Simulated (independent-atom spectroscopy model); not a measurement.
CaZn₃: photoelectron survey

Material: CaZn₃, density 4.961 g/cm³ (from a DFT-relaxed cell). Peak areas are calculated for a homogeneous solid (computed cross sections, dipole angular factors, TPP-2M paths, tabulated binding energies of the elements, no chemical shifts). The TPP-2M gap parameter is set to 0, which shortens the paths if the solid is an insulator. Listed are full shells bound by more than 14 eV, with kinetic energy above 150 eV and area above 1 % of the strongest (a doublet is listed only if both partners pass the cuts on binding and kinetic energy, and then whole if its stronger partner passes 1 %); Auger lines and the 2s levels of N, O and F are left out, and shallow levels are bands in real solids.

Conditions: photon energy 1253.6 eV, 54.7° between source and analyser.

```tsv
binding energy (eV)	assignment	relative intensity
25.4	Ca 3p	2.9
44.3	Ca 3s	1.7
88.6	Zn 3p3/2	28.7
91.4	Zn 3p1/2	14.8
139.8	Zn 3s	14.2
346.2	Ca 2p3/2	15.4
349.7	Ca 2p1/2	7.9
438.4	Ca 2s	9.6
1021.8	Zn 2p3/2	100.0
1044.9	Zn 2p1/2	48.5
```
